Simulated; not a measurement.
# KNbO3 (cubic perovskite): energy over volume and axial ratio

KNbO3 (cubic perovskite)

Space group Pm-3m (No. 221); a = 4.0266 Å, b = 4.0266 Å, c = 4.0266 Å, α = 90.00°, β = 90.00°, γ = 90.00°

```tsv
atom	site	symmetry	x	y	z
K	1a	m-3m	0.0000	0.0000	0.0000
Nb	1b	m-3m	0.5000	0.5000	0.5000
O	3c	4/mm.m	0.0000	0.5000	0.5000
```

Two coordinates are scanned: the volume, and the ratio of the stretch along z (the conventional c axis) to the stretch across it. Atoms keep their fractional coordinates.

The numbers are results of PBE (plane waves to 420 eV, PAW, scalar-relativistic), not measurements. k mesh 8×8×8 (Γ-centred), Fermi-Dirac smearing 0.05 eV. Energies are smeared free energies. Stress and pressure are positive under compression. KNbO3 is run without spin polarisation. KNbO3 was relaxed with its symmetry unable to fall. The PAW data are the program's earlier set. This is a high-temperature form of KNbO3. ΔE is measured from the relaxed starting cell.

ΔE (eV/atom), with V/V₀ across and (c/a)/(c/a)₀ down:

```tsv
(c/a)/(c/a)₀ \ V/V₀	0.960	0.973	0.987	1.000	1.013	1.027	1.040
0.960	0.0287	0.0210	0.0164	0.0145	0.0151	0.0182	0.0234
0.973	0.0194	0.0121	0.0078	0.0062	0.0072	0.0106	0.0162
0.987	0.0141	0.0070	0.0029	0.0015	0.0027	0.0062	0.0120
1.000	0.0124	0.0054	0.0013	0.0000	0.0012	0.0049	0.0106
1.013	0.0140	0.0069	0.0028	0.0014	0.0026	0.0062	0.0119
1.027	0.0187	0.0115	0.0072	0.0056	0.0066	0.0100	0.0156
1.040	0.0264	0.0188	0.0142	0.0124	0.0131	0.0162	0.0215
```

σxx (GPa), with V/V₀ across and (c/a)/(c/a)₀ down:

```
(c/a)/(c/a)₀ \ V/V₀  0.960  0.973  0.987  1.000  1.013  1.027  1.040
-------------------  -----  -----  -----  -----  -----  -----  -----
0.960                  3.2    0.7   -1.7   -3.9   -5.9   -7.8   -9.6
0.973                  4.7    2.1   -0.4   -2.6   -4.8   -6.7   -8.5
0.987                  6.3    3.5    1.0   -1.3   -3.5   -5.6   -7.4
1.000                  7.9    5.0    2.4    0.0   -2.3   -4.4   -6.3
1.013                  9.5    6.6    3.9    1.4   -0.9   -3.1   -5.1
1.027                 11.2    8.2    5.4    2.8    0.4   -1.8   -3.9
1.040                 12.9    9.8    7.0    4.3    1.8   -0.5   -2.7
```

What the scan shows:

Shear modulus C′ = (C11 − C12)/2 (fit, atoms clamped): 153 GPa
Lowest place on the grid: V/V₀ = 1.000, (c/a)/(c/a)₀ = 1.000 (0.0 meV/atom)
Highest place on the grid: V/V₀ = 0.960, (c/a)/(c/a)₀ = 0.960 (28.7 meV/atom)

(A scan under strain: stresses follow from slopes of the energy per volume, elastic moduli from its curvatures.)
